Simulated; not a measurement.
# Relaxation of MgAl$_{6}$Cl$_{18}$

Theory: DFT PBE, scalar-relativistic, plane waves, PAW. Run with 420 eV cutoff, 2×2×2 k-mesh, shifted by half a step, Gaussian smearing of 0.02 eV, no spin polarisation.

What was changed: Mg interstitial, charge +2, atoms relaxed.

In a supercell of 25 atoms the defect feels its periodic images.

Spin polarisation was left out.

Command:

```bash
dft run input.yaml --threads 4 --pin off --max-ram 10240MiB --backend cpu --events-out ev --progress --plain --runs-dir out
```

Input:

```yaml
crystal:
  lattice:
    - [1.0782557623, 5.2211472334, 6.7934124923]
    - [-1.0782557623, 5.2211472334, -6.7934124923]
    - [-9.0428276235, -5.2211472334, -0.0059603748]
  atoms:
    - { symbol: Al, position: [0.499993492, 0.499993492, 0.6666666667] }
    - { symbol: Al, position: [0.8333268254, 0.8333268254, 0.3333333333] }
    - { symbol: Al, position: [0.1666601587, 0.1666601587, 1.0] }
    - { symbol: Al, position: [0.1666731746, 0.1666731746, 0.6666666667] }
    - { symbol: Al, position: [0.500006508, 0.500006508, 0.3333333333] }
    - { symbol: Al, position: [0.8333398413, 0.8333398413, 1.0] }
    - { symbol: Cl, position: [0.601945995, 0.7989706979, 0.4009166928] }
    - { symbol: Cl, position: [0.9352793283, 0.1323040312, 0.0675833595] }
    - { symbol: Cl, position: [0.2686126616, 0.4656373645, 0.7342500262] }
    - { symbol: Cl, position: [0.398054005, 0.2010293021, 0.5990833072] }
    - { symbol: Cl, position: [0.7313873384, 0.5343626355, 0.2657499738] }
    - { symbol: Cl, position: [0.0647206717, 0.8676959688, 0.9324166405] }
    - { symbol: Cl, position: [0.3980052658, 0.2009876052, 0.2358726512] }
    - { symbol: Cl, position: [0.7313385991, 0.5343209385, 0.9025393179] }
    - { symbol: Cl, position: [0.0646719324, 0.8676542718, 0.5692059846] }
    - { symbol: Cl, position: [0.9651149539, 0.1621326145, 0.7641273488] }
    - { symbol: Cl, position: [0.2984482873, 0.4954659479, 0.4307940154] }
    - { symbol: Cl, position: [0.6317816206, 0.8287992812, 0.0974606821] }
    - { symbol: Cl, position: [0.6019947342, 0.7990123948, 0.7641273488] }
    - { symbol: Cl, position: [0.9353280676, 0.1323457282, 0.4307940154] }
    - { symbol: Cl, position: [0.2686614009, 0.4656790615, 0.0974606821] }
    - { symbol: Cl, position: [0.0348850461, 0.8378673855, 0.2358726512] }
    - { symbol: Cl, position: [0.3682183794, 0.1712007188, 0.9025393179] }
    - { symbol: Cl, position: [0.7015517127, 0.5045340521, 0.5692059846] }
    - { symbol: Mg, position: [0.3167214686, 0.809059556, 0.8340930979] }
total_charge: 2
basis:
  ecutwfc: 420
  xc_grid: 2
kpoints:
  mp_grid: { grid: [2, 2, 2], shift: [0.5, 0.5, 0.5] }
hamiltonian:
  xc: pbe
scf:
  occupations: { method: gaussian, width: 0.02 }
output:
  forces: true
  stress: false
  eigenvalues: true
  write_density: true
  write_potential: true
  elf: true
  volumetric_format: npy
relax:
  adjacent_minimum: "off"
  f_tol: 0.02
  max_steps: 60
```

F is the free energy.

Steps:

```
step F − F(1) (eV) largest force component (eV/Å)
   1         0.0000                           0.985
   2        -0.5501                           0.500
   3        -0.8000                           0.165
   4        -0.8468                           0.209
   5        -0.8725                           0.131
   6        -0.8916                           0.091
   7        -0.9200                           0.178
   8        -0.9265                           0.363
   9        -0.9605                           0.132
  10        -0.9646                           0.261
  11        -0.9878                           0.170
  12        -0.9917                           0.185
  13        -1.0015                           0.205
  14        -1.0148                           0.187
  15        -1.0259                           0.110
  16        -1.0436                           0.177
  17        -1.0243                           0.393
  18        -1.0521                           0.161
  19        -1.0564                           0.035
  20        -1.0564                           0.017
```

Relaxed structure:

```yaml
crystal:
  lattice:
    - [1.07826, 5.22115, 6.79341]
    - [-1.07826, 5.22115, -6.79341]
    - [-9.04283, -5.22115, -0.00596]
  atoms:
    - { symbol: Al, position: [0.48229, 0.49907, 0.65004] }
    - { symbol: Al, position: [0.84792, 0.81708, 0.36378] }
    - { symbol: Al, position: [0.18883, 0.15494, 0.00722] }
    - { symbol: Al, position: [0.17805, 0.17134, 0.66817] }
    - { symbol: Al, position: [0.49673, 0.49039, 0.33142] }
    - { symbol: Al, position: [0.77745, 0.83624, 0.00216] }
    - { symbol: Cl, position: [0.60335, 0.79274, 0.39911] }
    - { symbol: Cl, position: [0.93781, 0.11346, 0.05579] }
    - { symbol: Cl, position: [0.25805, 0.46880, 0.72760] }
    - { symbol: Cl, position: [0.39910, 0.20630, 0.59677] }
    - { symbol: Cl, position: [0.73919, 0.52692, 0.27473] }
    - { symbol: Cl, position: [0.11915, 0.86216, 0.93314] }
    - { symbol: Cl, position: [0.40678, 0.19328, 0.24390] }
    - { symbol: Cl, position: [0.71704, 0.56065, 0.89421] }
    - { symbol: Cl, position: [0.10516, 0.86050, 0.58474] }
    - { symbol: Cl, position: [0.98809, 0.14382, 0.76926] }
    - { symbol: Cl, position: [0.28550, 0.49042, 0.41921] }
    - { symbol: Cl, position: [0.57359, 0.85082, 0.07674] }
    - { symbol: Cl, position: [0.56165, 0.81787, 0.75293] }
    - { symbol: Cl, position: [0.93476, 0.11190, 0.43668] }
    - { symbol: Cl, position: [0.27499, 0.44980, 0.09247] }
    - { symbol: Cl, position: [0.99362, 0.82948, 0.22330] }
    - { symbol: Cl, position: [0.40852, 0.18041, 0.90902] }
    - { symbol: Cl, position: [0.69851, 0.51706, 0.57436] }
    - { symbol: Mg, position: [0.34059, 0.86360, 0.84735] }
```

The run converged. Time: 2.8 min on 4 threads of Oxide Virtual Turin-like Processor (Zen 5) (shared host), peak memory 1.5 GiB.